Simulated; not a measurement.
One crystal and one scan (energy over volume and axial ratio) at two levels, r2SCAN (plane waves to 500 eV, PAW, scalar-relativistic) and PBE (plane waves to 420 eV, PAW, scalar-relativistic), each from its own relaxed cell and on its own mesh. The cell shown is that of r2SCAN.

KNbO3 (space group R3m)

```yaml
crystal:
  lattice:
    - [2.84008, 1.63972, 2.32818]
    - [-2.84008, 1.63972, 2.32818]
    - [0.00000, -3.27944, 2.32818]
  atoms:
    - { symbol: K, position: [0.98615, 0.98615, 0.98615] }
    - { symbol: Nb, position: [0.49847, 0.49847, 0.49847] }
    - { symbol: O, position: [0.96741, 0.47072, 0.47072] }
    - { symbol: O, position: [0.47072, 0.96741, 0.47072] }
    - { symbol: O, position: [0.47072, 0.47072, 0.96741] }
```

Grid over V/V₀ and (c/a)/(c/a)₀, subscript 0 meaning the relaxed cell; the conventional c axis lies along z; no internal relaxation.

The energy includes the smearing's −TS. KNbO3 is run without spin polarisation. KNbO3 was relaxed with its symmetry unable to fall. This is the rhombohedral phase of KNbO3, which is stable at low temperature; at room temperature KNbO3 is orthorhombic (Amm2), and on heating it turns tetragonal (P4mm). As the atoms are clamped, bonds stretch with the cell, which overstates energies and stresses. Percentages come from the unrounded values. Both scans cover V/V₀ from 0.920 to 1.080 and (c/a)/(c/a)₀ from 0.920 to 1.080.

Results of r2SCAN:

```
Quantity                                                                                      Value
--------------------------------------------------------------------------------------------  -----
Lattice constant a (Å)                                                                        5.680
Lattice constant c (Å)                                                                        6.985
Relaxed volume (Å³/atom)                                                                      13.01
Band gap of the relaxed cell, no spin-orbit coupling (eV)                                      2.74
Modulus against c/a change at fixed volume, (3/4V)·∂²E/∂(ln c/a)² (fit, atoms clamped) (GPa)     93
```

Problem. Estimate the PBE values.

Solution. 
```json
[
 {"quantity": "Lattice constant a (Å)", "PBE": "5.737", "r2SCAN − PBE": "-0.057 (-1.0 %)"},
 {"quantity": "Lattice constant c (Å)", "PBE": "7.064", "r2SCAN − PBE": "-0.079 (-1.1 %)"},
 {"quantity": "Relaxed volume (Å³/atom)", "PBE": "13.42", "r2SCAN − PBE": "-0.41 (-3.1 %)"},
 {"quantity": "Band gap of the relaxed cell, no spin-orbit coupling (eV)", "PBE": "2.49", "r2SCAN − PBE": "+0.25 (+10 %)"},
 {"quantity": "Modulus against c/a change at fixed volume, (3/4V)·∂²E/∂(ln c/a)² (fit, atoms clamped) (GPa)", "PBE": "83", "r2SCAN − PBE": "+10 (+12 %)"}
]
```

r2SCAN gives the higher value for: band gap of the relaxed cell, no spin-orbit coupling; modulus against c/a change at fixed volume. r2SCAN gives the lower value for: lattice constant a; lattice constant c; relaxed volume.

(A scan under strain: stresses follow from slopes of the energy per volume, elastic moduli from its curvatures.)
